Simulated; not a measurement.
**Hg2Ru2O7 — coordination and ¹⁷O quadrupole coupling**

Cell: a refined structure from the COD, taken as it stands.

Space group Fd-3m:1 (No. 227); a = 10.2011 Å.

```
site  Wyckoff  site symmetry       x       y       z
  Hg      16d           .-3m  0.1250  0.1250  0.6250
  Ru      16c           .-3m  0.6250  0.6250  0.1250
  O9      48f           2.mm  0.9420  0.7500  0.2500
 O21       8b           -43m  0.0000  0.0000  0.5000
```

One atom of each set is listed; the run and its k-mesh use a cell of 22 atoms with edges of 7.21, 7.21, 7.21 Å.

All values are calculated (DFT, PBE, plane waves and PAW, scalar-relativistic, collinear spin, 420 eV cutoff, Γ-centred 6×6×6 k-points, Fermi–Dirac smearing 0.05 eV), not measured. Start moments as typed (μB): 2 on each Ru, none on the rest.

Q(¹⁷O) = -25.58 mb.

Task: Order the O environments from the weakest to the strongest quadrupole coupling.
A. O9: 2 Ru at 1.93 Å, angle 138°; also 2 Hg at 2.60 Å
B. O21: 4 Hg at 2.21 Å

Result: B (0 MHz, η = –), A (2.73 MHz, η = 0.27).

O21 sits on a cubic site, where every gradient vanishes. At O9 V_zz runs parallel to the line that joins its two neighbours (within 1°).

At this cell the principal stresses reach 5 GPa in size with PBE, which can matter for small gradients. The run finds no gap above 0.1 eV (a metal, or nearly one), so the gradients can move by 10 % or more with the k-mesh. Without spin–orbit coupling (the program notes it for Ru) the gradients can shift by some per cent, and by up to a factor of two, as the program warns. Semilocal functionals can leave a metal where correlation in the d or f shell opens a gap in the real compound, and that would change the values at and beside Ru. The start moments die out, and the run ends without spin.

Run time: the run behind this (22 atoms in its input) took 1.8 min of wall time on 2 threads of Arm Neoverse V2, with a peak memory of 1.3 GiB. Launch command: `dft run input.yaml --threads 2 --pin off --max-ram 5120MiB --backend cpu --events-out ev --progress --plain --runs-dir out`. The host was shared with other jobs. The program was a development build.
